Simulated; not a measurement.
A starting guess for Ga₃Mo:

```xyz
4
Lattice="3.7574 0.0000 0.0000 0.0000 3.7574 0.0000 0.0000 0.0000 3.7574" Properties=species:S:1:pos:R:3 pbc="T T T"
Ga     0.0000     1.8787     1.8787
Ga     1.8787     1.8787     0.0000
Ga     1.8787     0.0000     1.8787
Mo     0.0000     0.0000     0.0000
```

What pressure does PBE (plane waves, PAW) find here?

28.6 GPa.

Cell and atoms are relaxed under the start's symmetry. What changes?

The volume grows by 17.8 % and the energy changes by -181 meV/atom; space group Pm-3m. Structure at the end of this first relaxation, on a coarse k-mesh:
```xyz
4
Lattice="3.9680 0.0000 0.0000 0.0000 3.9680 0.0000 0.0000 0.0000 3.9680" Properties=species:S:1:pos:R:3 pbc="T T T"
Ga     0.0000     1.9840     1.9840
Ga     1.9840     1.9840     0.0000
Ga     1.9840     0.0000     1.9840
Mo     0.0000     0.0000     0.0000
```

The cell is a constructed one: a structure type filled with these elements; neither database checked (COD, Materials Project) lists it. Its standing as an ambient phase is unchecked. Symmetry was held in the PBE relaxation; its stability against distortions is not shown here. The run is not spin-polarised.

Potentials: the earlier of the program's two PAW sets.
